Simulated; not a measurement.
## Elastic constants of VPt at 3 GPa (stress–strain coefficients): input and output

Method: DFT PBEsol, scalar-relativistic, plane waves, PAW.

Launched with:
```bash
dft run input.yaml --threads 1 --pin off --max-ram 3072MiB --backend cpu --events-out ev --progress --plain --runs-dir out
```

Input (bare energies are in eV):
```yaml
crystal:
  lattice:
    - [2.6644057545, 0.0, 0.0]
    - [0.0, 2.6644057545, 0.0]
    - [0.0, 0.0, 3.8461052507]
  atoms:
    - { symbol: V, position: [0.5, 0.5, 0.5] }
    - { symbol: Pt, position: [0.0, 0.0, 0.0] }
basis:
  ecutwfc: 420
kpoints:
  mp_grid: { grid: [16, 16, 12] }
hamiltonian:
  xc: pbesol
scf:
  occupations: { method: fermi_dirac, width: 0.15 }
output:
  forces: true
  stress: true
  eigenvalues: true
elastic:
  mode: relaxed_ion
  amplitude: 0.005
```

From the output:
```
--- Elastic constants: 4 strain directions × 4 members + reference (group order 16) ---
  dense FFT box of the reference and of every strained cell: 18×18×27
  strains applied: 11, 33, 23, 12; error gains: componentwise 1.00 (the most a stress slope's error grows in a printed constant), spectral 1.41 (1 for all six strains in a standard setting)
  C = ∂σ_k/∂η_j (tension-positive GPa; Voigt order 11 22 33 23 13 12):
       581.835     81.136    181.849      0.000      0.000     -0.000
        81.136    581.835    181.849      0.000      0.000     -0.000
       181.831    181.831    463.395      0.000      0.000     -0.000
         0.000      0.000      0.000    182.383      0.000      0.000
         0.000      0.000      0.000      0.000    182.383      0.000
        -0.000     -0.000      0.000      0.000      0.000     78.018
  reference stress σ⁰ (GPa):     -2.999     -2.999     -2.999     -0.000     -0.000     -0.000
  C* (energy form; C + prestress term) asymmetry max|C*_kj − C*_jk| = 1.872e-2 GPa — a small one proves nothing (zero by symmetry where the batch's group is 432, −43m or m−3m); a large one is finite-difference/SCF noise where every solve ...
  moduli (Voigt/Reuss/Hill, GPa): K = 279.63/279.55/279.59   G = 167.37/143.94/155.66   E = 393.87   ν = 0.265
  mechanically stable: yes (min eigenvalue of sym C = 78.02 GPa)
  strain η (Voigt 11):  stress-route row diagonal C_11 = 581.83 GPa, energy-path curvature d²(F+E_count+ΔE)/dδ²/Ω₀ = 581.87 GPa
    cells at ±δ against ±2δ: C11 582.00 and 582.48 GPa, apart by 0.08 % of the column's largest entry
         δ    σ_11 (GPa) F (eV) n_scf n_hpsi n_pw
    -1.000e-2      -9.1499      -15270.3168263       9  218447    548   relax 0 steps, max|allowed force component| 6.30e-30 eV/Å
    -5.000e-3      -5.9906      -15270.3232645       4  156684    548   relax 0 steps, max|allowed force component| 1.46e-28 eV/Å
     5.000e-3      -0.1707      -15270.3284187       4  156404    560   relax 0 steps, max|allowed force component| 1.90e-28 eV/Å
     1.000e-2       2.4996      -15270.3274146       7  186077    564   relax 0 steps, max|allowed force component| 6.36e-30 eV/Å
  strain η (Voigt 33):  stress-route row diagonal C_33 = 463.39 GPa, energy-path curvature d²(F+E_count+ΔE)/dδ²/Ω₀ = 463.38 GPa
    cells at ±δ against ±2δ: C23 181.90 and 182.07 GPa, apart by 0.04 % of the column's largest entry
         δ    σ_33 (GPa) F (eV) n_scf n_hpsi n_pw
    -1.000e-2      -7.7627      -15270.3179550       9  117782    544   relax 0 steps, max|allowed force component| 2.28e-29 eV/Å
    -5.000e-3      -5.3484      -15270.3235330       4   98392    548   relax 0 steps, max|allowed force component| 2.06e-28 eV/Å
     5.000e-3      -0.7143      -15270.3286593       4   92098    553   relax 0 steps, max|allowed force component| 2.96e-30 eV/Å
     1.000e-2       1.5066      -15270.3283192       7   94658    556   relax 0 steps, max|allowed force component| 1.63e-29 eV/Å
  strain η (Voigt 23):  stress-route row diagonal C_44 = 182.38 GPa, energy-path curvature d²(F+E_count+ΔE)/dδ²/Ω₀ = 183.87 GPa
    cells at ±δ against ±2δ: C44 182.37 and 182.35 GPa, apart by 0.02 % of the column's largest entry
         δ    σ_23 (GPa) F (eV) n_scf n_hpsi n_pw
    -1.000e-2      -1.8235      -15270.3255164       7  294792    551   relax 0 steps, max|allowed force component| 0.00e0 eV/Å
    -5.000e-3      -0.9119      -15270.3266904       4  242199    552   relax 0 steps, max|allowed force component| 0.00e0 eV/Å
     5.000e-3       0.9119      -15270.3266904       4  238991    552   relax 0 steps, max|allowed force component| 0.00e0 eV/Å
     1.000e-2       1.8235      -15270.3255164       6  256960    551   relax 0 steps, max|allowed force component| 0.00e0 eV/Å
  strain η (Voigt 12):  stress-route row diagonal C_66 = 78.02 GPa, energy-path curvature d²(F+E_count+ΔE)/dδ²/Ω₀ = 79.53 GPa
    cells at ±δ against ±2δ: C66 78.03 and 78.05 GPa, apart by 0.03 % of the column's largest entry
         δ    σ_12 (GPa) F (eV) n_scf n_hpsi n_pw
    -1.000e-2      -0.7805      -15270.3264042       7  172169    554   relax 0 steps, max|allowed force component| 5.21e-29 eV/Å
    -5.000e-3      -0.3901      -15270.3269116       3  132070    552   relax 0 steps, max|allowed force component| 2.60e-29 eV/Å
     5.000e-3       0.3901      -15270.3269116       3  130057    552   relax 0 steps, max|allowed force component| 5.21e-29 eV/Å
     1.000e-2       0.7805      -15270.3264042       6  149612    554   relax 0 steps, max|allowed force component| 1.04e-28 eV/Å
```

The run took 3.3 min on 1 thread of Arm Neoverse V2, on a shared host, peak memory 0.72 GiB.

In a metal, frequencies and elastic constants depend on the k mesh and the smearing, soft modes and shear constants most. Spin–orbit coupling is left out, which can shift energies with elements as heavy as these.